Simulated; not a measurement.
LiNbO₃: computed property card

LiNbO3:
```
LiNbO3
1.0
    2.59111     1.49598     4.54949
   -2.59111     1.49598     4.54949
    0.00000    -2.99196     4.54949
Li Nb O
2 2 6
Cartesian
  0.00000   0.00000  10.23635
  0.00000   0.00000   3.41212
  0.00000   0.00000   0.00000
  0.00000   0.00000   6.82423
 -0.62386   1.49598   7.96160
  0.62386  -1.49598   5.68686
 -0.98363  -1.28827   7.96160
  0.98363   1.28827   5.68686
  1.60748  -0.20772   7.96160
 -1.60748   0.20772   5.68686
```

Space group R-3c (No. 167); conventional cell a = 5.1822 Å, b = 5.1822 Å, c = 13.6485 Å, α = 90.00°, β = 90.00°, γ = 120.00°.

Method: PBEsol in a plane-wave PAW code. Geometry: relaxed at this level of theory. Other levels are named where they apply.

**Cell and energy**

| Item | Result |
|---|---|
| Volume per atom | 10.58 Å³ |
| Density | 4.64 g/cm³ |
| Formation energy from the elements (no fitted shifts) | -2.56 eV/atom |

**Electronic structure**

| Item | Value |
|---|---|
| Band gap | 2.55 eV (indirect) |
| Valence-band maximum | on the Γ–S0 line, 41 % of the way from Γ (k = 0.000, 0.151, -0.151 in fractions of the reciprocal vectors) |
| Conduction-band minimum | at F (3 equivalent valleys) |
| Smallest direct gap on the standard path | 2.65 eV |
| Electron effective mass | 0.32, 0.53, 7.0 mₑ (principal values) |
| Electron effective mass with spin–orbit coupling | 0.32, 0.53, 6.9 mₑ (principal values) |
| Hole effective mass | 1.3, 2.1, 2.1 mₑ (principal values) |
| Hole effective mass with spin–orbit coupling | 1.3, 2.1, 2.1 mₑ (principal values) |
| HSE06 gap on the PBEsol cell | 3.96 eV |
| Gap with spin–orbit coupling | 2.55 eV |

**Mechanics**

| Property | Result |
|---|---|
| Bulk modulus (Birch–Murnaghan fit) | 151 GPa |
| Pressure derivative B′ | 5.0 |
| Elastic constants (relaxed ions, GPa) | C11 = 281, C12 = 71.0, C13 = 99.8, C14 = -30.7, C33 = 268, C44 = 101 |
| Mechanical stability | stable (all eigenvalues of C positive) |
| Hill bulk and shear moduli | 152 and 95.1 GPa |
| Young's modulus | 236 GPa |
| Poisson's ratio | 0.24 |
| Debye temperature from the elastic constants | 681 K |

**Dielectric response**

| Item | Value |
|---|---|
| Electronic dielectric constant ε∞ (DFPT) | 6.14 (xx = yy), 6.85 (zz) |
| Born charges (a third of the trace) | Li +1.13, Nb +8.62, O -3.25 e |

**Phonons**

| Quantity | Result |
|---|---|
| Highest zone-centre frequency (without LO–TO term) | 872 cm⁻¹ |
| Zone-centre stability | unstable, softest mode 201i cm⁻¹ |

The workflow started from a Materials Project entry (that database holds measured and hypothetical structures alike); the Crystallography Open Database files this formula in space group No. 167, but the cells were not matched. It is not the phase usual at ambient conditions (space group No. 161). Symmetry was held in the PBEsol relaxation. No spin polarisation was allowed. The references are the lowest solids computed at this level, not always the standard phases (solids in place of the gases). Spin–orbit coupling is left out wherever it is not named.

Potentials: the later of the program's two PAW sets.
